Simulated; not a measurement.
## Structure search for ZnCuPd

These are results of DFT PBE, scalar-relativistic, plane waves, PAW, not measurements. All cells share a 420 eV cutoff and Γ-centred k meshes spaced at most about 0.3 Å⁻¹ (about 0.25 or finer for metals, 2π included). No spin polarisation.

Formation energies are uncorrected and refer to the elements' standard structures at the same level.

Temperature and zero-point effects are left out. Only the structures computed here compete, so a lower one can exist.

Invented guesses were relaxed alike, and ends that match in structure were merged. ΔE counts from the first row. Coordination counts all near atoms (those within 1.25 times the shortest distance at each site). The ends were matched against large subsets of the Crystallography Open Database and the Materials Project, so a missing match doesn't prove that a structure is unreported.

| # | reached from | type and space group | atoms | Å³/atom | coordination | ΔE (meV/atom) | gap on mesh (eV) | in databases |
| --- | --- | --- | --- | --- | --- | --- | --- | --- |
| 1 | NaMnP type (P4/nmm) | P4/nmm (No. 129) | 6 | 14.2 | Zn 9, Cu 12, Pd 9 | 0 | 0.00 | no match |
| 2 | ErTlZn type (P6_3/mmc) | P6_3/mmc (No. 194) | 6 | 14.1 | Zn 14, Cu 11, Pd 11 | 39 | 0.00 | no match |
| 3 | YNiAs type (P-6m2) | P-6m2 (No. 187) | 3 | 14.2 | Zn 14, Cu 11, Pd 11 | 77 | 0.00 | no match |

The lowest: Space group P4/nmm (No. 129), tetragonal, a = 3.631 Å, c = 6.479 Å. Zn is surrounded by 5 Pd at 2.54–2.59 Å and 4 Cu at 2.56 Å; Cu is surrounded by 4 Zn at 2.56 Å, 4 Cu at 2.57 Å and 4 Pd at 2.80 Å; around Pd lie 5 Zn at 2.54–2.59 Å and 4 Cu at 2.80 Å. Its energy over the elements is −0.24 eV/atom. A negative formation energy is needed for stability but isn't enough: competing phases decide. An observed structure of this formula, if there is one, may be missing.

```
CELL_PARAMETERS angstrom
3.63070 0.00000 0.00000
0.00000 3.63070 0.00000
0.00000 0.00000 6.47927
ATOMIC_POSITIONS crystal
Zn 0.50000 0.00000 0.72041
Zn 0.00000 0.50000 0.27959
Cu 0.50000 0.50000 0.00000
Cu 0.00000 0.00000 0.00000
Pd 0.50000 0.00000 0.32833
Pd 0.00000 0.50000 0.67166
```

The second: Space group P6_3/mmc (No. 194), hexagonal, a = 4.319 Å, c = 5.224 Å. Around Zn lie 2 Zn at 2.61 Å, 6 Cu at 2.82 Å and 6 Pd at 2.82 Å; Cu has 5 Pd at 2.49–2.61 Å and 6 Zn at 2.82 Å; Pd has 5 Cu at 2.49–2.61 Å and 6 Zn at 2.82 Å. Counting all near atoms, the first has Zn 9, Cu 12, Pd 9 and the second has Zn 14, Cu 11, Pd 11. Cells relaxed within their symmetry can be saddle points.

```cif
data_structure
_symmetry_space_group_name_H-M 'P6_3/mmc'
_symmetry_Int_Tables_number 194
_cell_length_a 4.3195
_cell_length_b 4.3195
_cell_length_c 5.2236
_cell_angle_alpha 90.000
_cell_angle_beta 90.000
_cell_angle_gamma 120.000
_cell_volume 84.41
loop_
_atom_site_label
_atom_site_type_symbol
_atom_site_symmetry_multiplicity
_atom_site_Wyckoff_symbol
_atom_site_fract_x
_atom_site_fract_y
_atom_site_fract_z
_atom_site_occupancy
Zn1 Zn 2 a 0.00000 0.00000 0.00000 1
Cu1 Cu 2 c 0.66667 0.33333 0.75000 1
Pd1 Pd 2 d 0.66667 0.33333 0.25000 1
```

Some types were kept out of the candidates beforehand, so the set may lack a known form.
